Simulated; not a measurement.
CS2 on the (100) surface of Ti, space group Fm-3m (No. 225) (top face towards +c; held atoms: 1, 2, 3, 4, 5, 6, 7, 8), one molecule per 32.6 Å². Starting structure (flat, lowest atom S over a hollow over Ti site; the molecule's atoms stand last):

```yaml
crystal:
  lattice:
    - [5.71028, 0.00000, 0.00000]
    - [0.00000, 5.71028, 0.00000]
    - [0.00000, 0.00000, 24.05667]
  atoms:
    - { symbol: Ti, position: [0.25000, 0.25000, 0.33255] }
    - { symbol: Ti, position: [0.25000, 0.75000, 0.33255] }
    - { symbol: Ti, position: [0.75000, 0.25000, 0.33255] }
    - { symbol: Ti, position: [0.75000, 0.75000, 0.33255] }
    - { symbol: Ti, position: [0.50000, 0.50000, 0.41647] }
    - { symbol: Ti, position: [0.50000, 0.00000, 0.41647] }
    - { symbol: Ti, position: [0.00000, 0.50000, 0.41647] }
    - { symbol: Ti, position: [0.00000, 0.00000, 0.41647] }
    - { symbol: Ti, position: [0.75000, 0.75000, 0.50473] }
    - { symbol: Ti, position: [0.75000, 0.25000, 0.50473] }
    - { symbol: Ti, position: [0.25000, 0.75000, 0.50473] }
    - { symbol: Ti, position: [0.25000, 0.25000, 0.50473] }
    - { symbol: Ti, position: [0.00000, 0.00000, 0.58410] }
    - { symbol: Ti, position: [0.00000, 0.50000, 0.58410] }
    - { symbol: Ti, position: [0.50000, 0.00000, 0.58410] }
    - { symbol: Ti, position: [0.50000, 0.50000, 0.58410] }
    - { symbol: S, position: [0.75000, 0.75000, 0.70132] }
    - { symbol: C, position: [0.79934, 0.02784, 0.70132] }
    - { symbol: S, position: [0.84869, 0.30570, 0.70132] }
```

Level of theory: DFT PBE+D3(BJ), scalar-relativistic, plane waves, PAW. Cutoff 420 eV; k points 4×4×1 on the computed 19-atom cell (Γ-centred); Gaussian smearing, width 0.10 eV; no spin polarisation. A dipole correction removes the field between periodic images along c.

E_ads is per molecule, from the clean relaxed slab and the free relaxed molecule; negative means bound; no zero-point or thermal terms, forces under 0.04 eV/Å, and the free molecule is spin-polarised where open-shell. Heights count from the highest slab atom.

(1) How strongly does it adsorb?

(2) Does the molecule survive, and how close does it come to the surface?

(3) How do the dipole along +c and the top face's work function change?

Each end is the local minimum that its start leads to. The pieces were run without spin polarisation.

Spin polarisation was left out, and a magnetic state may lie lower.

Answers

(1) -7.86 eV.

(2) It splits into CS + S. Its lowest atom lies 0.35 Å over the highest slab atom; shortest contacts C–Ti 2.06 Å, C–Ti 2.06 Å, C–Ti 2.13 Å.

(3) The dipole changes by -0.096 e·Å a cell, the work function by +0.54 eV.

The reference crystal is the fcc form of Ti, which isn't its usual structure.

Wall times, where recorded: PBE+D3(BJ) cell relaxation, 2.9 s; PBE+D3(BJ) single point (3 runs, 3 to 19 atoms), 1.8 to 28 s each; PBE+D3(BJ) relaxation (4 runs, 3 to 19 atoms), 13 s to 16 min each. They ran on 4 threads of various Arm Neoverse and Intel Xeon processors. Launch command of the longest: `dft run input.yaml --threads 4 --pin off --max-ram 12288MiB --backend cpu --events-out ev --progress --plain --runs-dir out`. This isn't a like-for-like benchmark. The hosts were shared with other jobs. The program was a development build.
